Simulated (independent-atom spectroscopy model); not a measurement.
Simulated ion backscattering from a thin film (Rutherford cross sections with L'Ecuyer screening, mean atomic weights, no energy loss or resonances); ideal resolution, and atoms about as light as the ion give no peak. Conditions: 0.1 MeV ¹H ions, scattering angle 120°.

Q: Which composition gives this spectrum?

```csv
energy (keV),relative intensity
93.5,12.9
98.6,100.0
```

In this model the signal per atom, relative to the largest, is 0.0772 for the peak at 93.5, 1.00 for the peak at 98.6.

A. Sc₆Pb₅
B. Sc₃Pb
C. Sc₁₀Pb₃
D. Sc₅Pb₃

A: D. Assignments: 93.5 Sc, 98.6 Pb. Intensity over signal per atom gives Sc 12.9/0.0772 ≈ 170, Pb 100.0/1.00 ≈ 100, in the ratio 5 : 3.
